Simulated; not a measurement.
Given:

SiO₂:
```cif
data_O6Si3
_chemical_formula_sum 'Si3 O6'
_space_group_name_H-M_alt 'P 1'
_space_group_IT_number 1
_cell_length_a 4.94828
_cell_length_b 4.94828
_cell_length_c 5.44127
_cell_angle_alpha 90.000
_cell_angle_beta 90.000
_cell_angle_gamma 120.000
loop_
_space_group_symop_operation_xyz
  'x, y, z'
loop_
_atom_site_label
_atom_site_type_symbol
_atom_site_fract_x
_atom_site_fract_y
_atom_site_fract_z
_atom_site_occupancy
Si1 Si 0.00000 0.47027 0.33333 1
Si2 Si 0.52973 0.52973 0.00000 1
Si3 Si 0.47027 0.00000 0.66667 1
O1 O 0.14537 0.73288 0.54797 1
O2 O 0.26712 0.41249 0.21464 1
O3 O 0.58751 0.85463 0.88130 1
O4 O 0.73288 0.14537 0.45203 1
O5 O 0.41249 0.26712 0.78536 1
O6 O 0.85463 0.58751 0.11870 1
```

This is the PBEsol-relaxed structure.

**Question.** All from PBEsol in a plane-wave PAW code, unless another level is named. Predict the electronic dielectric constant ε∞ (DFPT).

**Answer.** 2.49 (xx = yy), 2.52 (zz).

**Question.** Give the Born charges (a third of the trace).

**Answer.** Si +3.38, O -1.69 e.

**Question.** Give the largest static χ(2) component.

**Answer.** 0.94 pm/V.

Space group P3_221. Symmetry was held in the PBEsol relaxation.

Potentials: the earlier of the program's two PAW sets. The files were generated under PBE; for other functionals the program regenerates the frozen cores, and for LDA and PBEsol the local potential too.
